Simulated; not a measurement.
TiO2:
Space group Pnma (No. 62); a = 5.849 Å, b = 3.678 Å, c = 8.953 Å, α = 90.00°, β = 90.00°, γ = 90.00°

```csv
atom,site,symmetry,x,y,z
Ti,4c,.m.,0.0056,0.7500,0.3647
O,4c,.m.,0.0436,0.2500,0.4183
O,4c,.m.,0.2488,0.7500,0.2366
```

Relaxed with LDA.

Task: Which orbitals make up the states near the band edges in LDA (plane waves, PAW)?

Result: Top 1 eV of the valence band: O 2p 93 %, Ti 3d 5 %. Bottom 1 eV of the conduction band: Ti 3d 89 %, O 2p 8 %. Projections are on Löwdin-orthogonalised atomic valence shells; empty p or d shells of many metals are not among them.

Task: Tabulate the density of states.

Result: States/eV per cell of 12 atoms, in 0.25 eV bins, energy from the valence-band maximum.

```tsv
E (eV)	total	O 2p	Ti 3d	Ti 4s
-4.56	0.00	0.00	0.00	0.00
-4.31	6.38	4.46	1.44	0.28
-4.06	5.65	3.97	1.28	0.20
-3.81	6.38	4.55	1.51	0.10
-3.56	12.06	8.23	3.45	0.11
-3.31	21.43	14.27	6.32	0.36
-3.06	14.25	9.96	3.61	0.30
-2.81	10.79	7.84	2.58	0.17
-2.56	8.55	6.55	1.66	0.10
-2.31	9.63	7.56	1.71	0.10
-2.06	12.00	9.57	2.07	0.07
-1.81	10.91	8.83	1.79	0.04
-1.56	11.19	9.34	1.54	0.06
-1.31	11.33	9.64	1.41	0.06
-1.06	8.58	7.45	0.89	0.05
-0.81	9.23	8.32	0.67	0.04
-0.56	13.86	12.76	0.79	0.05
-0.31	14.59	13.83	0.52	0.03
-0.06	5.17	4.97	0.14	0.01
0.19	0.00	0.00	0.00	0.00
0.44	0.00	0.00	0.00	0.00
0.69	0.00	0.00	0.00	0.00
0.94	0.00	0.00	0.00	0.00
1.19	0.00	0.00	0.00	0.00
1.44	0.00	0.00	0.00	0.00
1.69	0.00	0.00	0.00	0.00
1.94	0.00	0.00	0.00	0.00
2.19	0.00	0.00	0.00	0.00
2.44	0.00	0.00	0.00	0.00
2.69	0.00	0.00	0.00	0.00
2.94	0.00	0.00	0.00	0.00
3.19	1.36	0.05	1.30	0.00
3.44	6.40	0.31	5.96	0.03
3.69	10.92	0.79	9.82	0.07
3.94	12.88	1.30	11.12	0.06
4.19	5.27	0.65	4.32	0.02
4.44	5.98	0.85	4.65	0.03
4.69	12.52	1.82	9.50	0.09
4.94	14.72	2.53	10.97	0.07
5.19	9.54	2.00	6.96	0.03
5.44	10.87	2.42	7.68	0.10
5.69	8.48	1.96	5.63	0.22
5.94	9.68	2.12	6.14	0.44
6.19	11.57	2.68	7.18	0.55
6.44	6.11	1.54	3.59	0.39
6.69	3.76	0.84	2.04	0.40
6.94	4.50	0.96	2.35	0.50
7.19	8.53	2.01	4.60	0.73
7.44	8.69	2.16	4.62	0.68
7.69	9.71	2.44	4.77	0.92
7.94	5.55	1.50	2.74	0.39
```

The workflow started from a Materials Project entry (that database holds measured and hypothetical structures alike); the Crystallography Open Database files this formula in space group No. 62, but the cells were not matched. It is not the phase usual at ambient conditions (space group No. 61, 136, 141). The cell was relaxed with LDA under the symmetry of its start; its stability against distortions is not shown here. The run is not spin-polarised.

Potentials: the later of the program's two PAW sets.
